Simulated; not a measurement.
SiGe (Pmma) was relaxed and computed twice (plane waves, PAW), once with PBE and once with PBEsol.

```csv
,run 1,run 2
cell,"a = 3.9197 Å, b = 3.9256 Å, c = 5.5340 Å, α = β = γ = 90.00°","a = 3.9596 Å, b = 3.9661 Å, c = 5.5959 Å, α = 90.00°, β = 90.00°, γ = 90.00°"
gap (eV),0.27,0.27
ΔH_f (eV/atom),0.01,0.02
B₀ by P(V) fit (GPa),81.1,74.1
electron conductivity mass (mₑ),0.41,0.097
```

**Question.** Which run used which functional?

**Answer.** Run 1 is PBEsol, run 2 is PBE.

Typed or built starts, not in the databases checked: SiGe, Pmma (Si on 2e, Ge on 2f). All cells were relaxed under the symmetry of their starts (and spin orders); stability against distortions was not tested throughout. Spin–orbit coupling is left out wherever it is not named.

Potentials: the earlier of the program's two PAW sets. The files were generated under PBE; for other functionals the program regenerates the frozen cores, and for LDA and PBEsol the local potential too.

The program is a plane-wave DFT code.

Formation energies count from the lowest solids of the elements computed at the same level, not from gases.
